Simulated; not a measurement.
## Computed properties of KNdTe$_{2}$

KNdTe₂:
```
KNdTe2
1.0
    2.28218     1.31762     8.04133
   -2.28218     1.31762     8.04133
    0.00000    -2.63523     8.04133
Nd Te K
1 2 1
Cartesian
  0.00000   0.00000   0.00000
  0.00000   0.00000   6.32879
  0.00000   0.00000  17.79521
  0.00000   0.00000  12.06200
```
Starting moments (μB, in the order of the atoms Nd Te Te K): 3.3 -0.1 -0.1 0.0.

Space group R-3m (No. 166); conventional cell a = b = 4.5644 Å, c = 24.1240 Å, α = β = 90.00°, γ = 120.00°.

Method: PBEsol (plane waves, PAW). Geometry: relaxed at this level of theory. Other levels are named where they apply.

Cell and energy:

```json
{
  "volume_per_atom": "36.27 Å³",
  "density": "5.02 g/cm³"
}
```

Electronic structure:

```json
{
 "band_gap": "0.40 eV (smallest direct gap 0.40 eV)",
 "valence_band_maximum": "at F",
 "conduction_band_minimum": "at L (3 equivalent valleys)",
 "Weight of the conduction-edge state by species (Voronoi cells)": "Nd 98 %",
 "Weight of the valence-edge state by species (Voronoi cells)": "Nd 90 %, Te 10 %"
}
```

Magnetism:

```json
{
  "magnetic_order": "ferromagnetic",
  "net_moment": "0.75 μB per atom"
}
```

Charges:

```json
{
  "bader_charges": "Nd +1.52, Te -1.15, K +0.77 e"
}
```

The workflow started from an entry of the Crystallography Open Database (COD). Whether it is the stable phase at ambient conditions was not checked. Symmetry was held in the PBEsol relaxation; whether a distortion lowers the energy is not shown. Magnetic state: ferromagnetic, the only order run, not a proven ground state. The cell computed holds one magnetic atom, so no antiferromagnetic order was within reach. Caveat: open 4f shells can settle in a state that is not the lowest. No Hubbard U is applied. Spin–orbit coupling is left out wherever it is not named.

Potentials: the later of the program's two PAW sets.
